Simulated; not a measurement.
CdSiN2 in space group R-3m (No. 166; Cd on 3a, Si on 3b, N on 6c) under volume change, DFT-PBE with PAW potentials, shape and atoms relaxed at each volume.

| V (Å³/atom) | E − E(relaxed) (meV/atom) | P (GPa) | gap on the k-mesh (eV) |
|---|---|---|---|
| 9.318 | 60.8 | 23.15 | 1.81 |
| 9.626 | 25.4 | 14.05 | 1.53 |
| 9.933 | 6.0 | 6.41 | 1.26 |
| 10.240 | 0.0 | 0.00 | 1.00 |
| 10.547 | 5.3 | -5.35 | 0.74 |
| 10.854 | 19.9 | -9.79 | 0.50 |
| 11.162 | 42.3 | -13.44 | 0.27 |

Q: What does a third-order Birch–Murnaghan fit give for V₀, B₀ and B′?

A: V₀ = 10.24 Å³/atom, B₀ = 194 GPa, B′ = 5.0.

Q: How does the gap respond to pressure near equilibrium?

A: dE_g/d ln V ≈ -8.5 eV, so dE_g/dP = −(dE_g/d ln V)/B₀ ≈ 44 meV/GPa (for the gap sampled on this mesh).

The start of the workflow was typed in or built on a structure type; neither database checked (COD, Materials Project) lists it. Its standing as an ambient phase is unchecked. Symmetry was held in the PBE relaxation; whether a distortion lowers the energy is not shown. Spin–orbit coupling is left out wherever it is not named.

Potentials: the later of the program's two PAW sets.
